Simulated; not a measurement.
## PaBi (CsCl-type structure)

The computed numbers are results of r²SCAN, scalar-relativistic (collinear spin) in a plane-wave PAW code at 500 eV, Γ-centred 10×10×10 mesh, 0.05 eV Gaussian smearing; PAW files: the program's generated set soft_2.

```cif
data_structure
_symmetry_space_group_name_H-M 'Pm-3m'
_symmetry_Int_Tables_number 221
_cell_length_a 3.8685
_cell_length_b 3.8685
_cell_length_c 3.8685
_cell_angle_alpha 90.000
_cell_angle_beta 90.000
_cell_angle_gamma 90.000
_cell_volume 57.89
loop_
_atom_site_label
_atom_site_type_symbol
_atom_site_symmetry_multiplicity
_atom_site_Wyckoff_symbol
_atom_site_fract_x
_atom_site_fract_y
_atom_site_fract_z
_atom_site_occupancy
Pa1 Pa 1 a 0.00000 0.00000 0.00000 1
Bi1 Bi 1 b 0.50000 0.50000 0.50000 1
```

This is a trial structure: such lanthanide and actinide compounds mostly take the rock-salt structure.

Magnetic state: ferromagnetic, site spin moments Pa 1.50; Bi -0.10 μB.

Task: Which orbitals carry the states at the Fermi level, and how many states are there?

Result: Within 0.1 eV of it: Pa 5f 84 %, Pa 6d 11 % (shares among the projected shells; no valence p shell of Pa is among them). The Fermi level sits on a steep edge: the density of states is 3.8, 1.2 and 0.9 states/eV per cell at −0.1, 0 and +0.1 eV.

Density of states (tetrahedra, averaged over 0.4 eV; states/eV per cell of 2 atoms; energy in eV from the Fermi level; projections on Löwdin-orthogonalised atomic orbitals, summed over sites):

```
    E  total  Pa 5f up  Pa 5f down  Bi 6p  Pa 6d up  Pa 6d down
-5.65    0.0       0.0         0.0    0.0       0.0         0.0
-5.25    0.1       0.0         0.0    0.1       0.0         0.0
-4.85    0.3       0.0         0.0    0.1       0.0         0.0
-4.45    0.6       0.0         0.0    0.3       0.1         0.1
-4.05    1.4       0.0         0.0    0.7       0.3         0.2
-3.65    2.1       0.0         0.0    1.1       0.3         0.3
-3.25    1.3       0.0         0.0    0.7       0.2         0.2
-2.85    1.1       0.0         0.0    0.6       0.2         0.2
-2.45    1.4       0.1         0.0    0.8       0.2         0.2
-2.05    1.6       0.1         0.0    0.7       0.5         0.2
-1.65    1.2       0.1         0.1    0.5       0.3         0.2
-1.25    1.9       0.2         0.1    0.7       0.6         0.2
-0.85    3.3       0.6         0.2    1.2       0.8         0.4
-0.45    1.8       0.8         0.1    0.3       0.4         0.1
-0.05    2.3       1.9         0.0    0.1       0.2         0.0
 0.35    1.6       1.1         0.1    0.0       0.1         0.3
 0.75    4.6       3.2         0.3    0.1       0.2         0.8
 1.15    7.1       4.2         1.4    0.2       0.4         0.6
 1.55   10.4       3.3         5.9    0.2       0.3         0.5
 1.95    6.5       0.8         5.0    0.1       0.2         0.3
 2.35    4.5       0.4         2.4    0.2       0.9         0.4
 2.75    2.9       0.2         0.9    0.2       0.8         0.5
 3.15    2.9       0.1         0.4    0.1       0.7         1.1
```

These numbers lack spin–orbit coupling. The run wasn't fully tested for a lower electronic state. The order of the orbitals lowers the symmetry, along an axis that is one of several equivalent ones. Site moments are of spin, integrated over atomic spheres. No antiparallel order was tried.

Cost: the run behind this (2 atoms in its input, 2 SCF iterations) took 26 s of wall time on 2 threads (processor not recorded). The program was a development build.
